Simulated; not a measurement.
TiCo:
```
CELL_PARAMETERS angstrom
      2.98868     0.00000     0.00000
      0.00000     2.98868     0.00000
      0.00000     0.00000     2.98868
ATOMIC_POSITIONS crystal
  Ti 0.00000 0.00000 0.00000
  Co 0.50000 0.50000 0.50000
```
The run started spin-polarised and ended ferrimagnetic, with Ti opposite to Co.

Relaxed with r²SCAN. Special points in fractions of this cell's reciprocal vectors: Γ (0.000, 0.000, 0.000); X (0.000, 0.500, 0.000); M (0.500, 0.500, 0.000); R (0.500, 0.500, 0.500).

List the band energies nearest the Fermi level at these points for DFT-r²SCAN with PAW potentials.

In eV from the Fermi level; about four levels below and three above (degenerate sets whole), none deeper than 8.9 eV; points with the same levels are listed once.

| k | below | above |
|---|---|---|
| Γ ↑ | -4.73 -4.73 -2.35 -2.35 -2.35 | 0.57 0.57 2.91 2.91 2.91 |
| X ↑ | -2.51 -2.51 -2.05 -1.24 -0.29 | 0.87 0.87 2.53 |
| M ↑ | -3.15 -3.15 -2.38 -1.28 | 0.63 0.63 1.32 |
| R ↑ | -2.36 -2.36 -2.07 -2.07 -2.07 | 3.70 3.70 6.96 |
| Γ ↓ | -3.41 -3.41 -1.41 -1.41 -1.41 | 1.62 1.62 2.88 2.88 2.88 |
| X ↓ | -1.52 -1.52 -1.14 -0.97 -0.92 | 0.68 0.68 1.53 |
| M ↓ | -4.41 -3.99 -2.44 -2.44 | 0.20 0.20 1.09 |
| R ↓ | -2.54 -2.54 -2.54 -2.35 -2.35 -2.35 | 1.13 1.13 3.24 3.24 |

Space group Pm-3m (CsCl type). The r²SCAN relaxation kept the cubic symmetry of its start. The final state is ferrimagnetic, chosen from 4 collinear starts compared on coarse meshes (ties went to the first, and starts can fall back to one state), not a proven ground state. Other orbital occupations within this spin state were not tried. For itinerant 3d metals, meta-GGAs of the SCAN family and hybrids are commonly reported to give too large moments.

Potentials: the later of the program's two PAW sets.
